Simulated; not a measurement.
A starting guess for Sb:

```
CELL_PARAMETERS angstrom
      2.17271     1.25441     3.74778
     -2.17271     1.25441     3.74778
      0.00000    -2.50883     3.74778
ATOMIC_POSITIONS crystal
  Sb 0.23300 0.23300 0.23300
  Sb 0.76700 0.76700 0.76700
```

### Question
What pressure and largest force component does DFT-PBE+D3(BJ) with PAW potentials find here?

### Answer
-0.6 GPa and 0.16 eV/Å.

### Question
Cell and atoms are relaxed under the start's symmetry. What changes?

### Answer
The volume shrinks by 2.4 % and the energy changes by -4 meV/atom; space group R-3m. Structure at the end of this first relaxation, on a coarse k-mesh:
```
CELL_PARAMETERS angstrom
      2.16442     1.24963     3.68478
     -2.16442     1.24963     3.68478
      0.00000    -2.49925     3.68478
ATOMIC_POSITIONS crystal
  Sb 0.23561 0.23561 0.23561
  Sb 0.76439 0.76439 0.76439
```

The PBE+D3(BJ) relaxation kept the symmetry of its start. Scalar-relativistic: spin–orbit coupling is off unless named, which matters more the heavier the elements.

Potentials: the earlier of the program's two PAW sets.
